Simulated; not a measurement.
Values for one crystal, relaxed and computed with an electronic-structure code at the PBEsol level (PAW); other levels are named.

- Volume per atom: 19.40 Å³
- Electronic character: metallic (no gap)
- Formation energy from the elements (no fitted shifts): -0.56 eV/atom
- Density of states at the Fermi level: 0.31 states/eV per atom (mean over ±0.08 eV)
- Pressure derivative B′: 4.9
- Gap with spin–orbit coupling: none (metallic)
- Bulk modulus (Birch–Murnaghan fit): 97.6 GPa

### Question
Pick the material that matches.
A) SrSi2Au2, I4/mmm (Au on 4d, Sr on 2a, Si on 4e)
B) BaSi2, P-3m1 (Ba on 1a, Si on 2d)
C) CrGe, nearly CsCl type
D) Si2Ru, P4/mmm (Si on 2h, Ru on 1a)

### Answer
A, SrSi2Au2, I4/mmm (Au on 4d, Sr on 2a, Si on 4e)

The workflow started from an entry of the Crystallography Open Database (COD). Whether it is the stable phase at ambient conditions was not checked. Symmetry was held in the PBEsol relaxation; its stability against distortions is not shown here. The references are the lowest solids computed at this level, not always the standard phases. Spin–orbit coupling is left out wherever it is not named.

Potentials: the later of the program's two PAW sets.
